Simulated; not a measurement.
SnSe (rock salt)

Space group Fm-3m (No. 225); a = b = c = 6.0609 Å, α = β = γ = 90.00°

```
atom  site  symmetry       x       y       z
----  ----  --------  ------  ------  ------
Sn      4b      m-3m  0.5000  0.5000  0.5000
Se      4a      m-3m  0.0000  0.0000  0.0000
```
(The calculation used a cell of 2 atoms; values per cell refer to that cell.)

Grid over V/V₀ and (c/a)/(c/a)₀, subscript 0 meaning the relaxed cell; the conventional c axis lies along z; no internal relaxation.

All values below come from PBE (plane waves to 420 eV, PAW, scalar-relativistic). k mesh 9×9×9 (Γ-centred), Fermi-Dirac smearing 0.05 eV. Stress and pressure are positive under compression. With partly filled bands, the response to shear is sensitive to the k mesh, so small differences along c/a are uncertain. At this level the bands of SnSe touch or barely overlap. SnSe was relaxed with its symmetry unable to fall. The relaxation of SnSe began in P3_121 and ended in this group. This is one of several known forms of SnSe; the measured ambient cells at hand have space group No. 62.

Question: What P (GPa) does the calculation give at all points of the grid V/V₀ = 0.920, 0.960, 1.000, 1.040, 1.080 by (c/a)/(c/a)₀ = 0.920, 0.960, 1.000, 1.040, 1.080?

Answer: P (GPa), with V/V₀ across and (c/a)/(c/a)₀ down:

```tsv
(c/a)/(c/a)₀ \ V/V₀	0.920	0.960	1.000	1.040	1.080
0.920	6.0	3.2	1.0	-0.9	-2.4
0.960	5.1	2.4	0.2	-1.5	-3.0
1.000	4.8	2.2	0.0	-1.7	-3.2
1.040	5.1	2.4	0.2	-1.6	-3.0
1.080	5.7	3.0	0.7	-1.1	-2.6
```

(Under strain, the slope of the energy per volume gives the stress and its curvature an elastic modulus.)
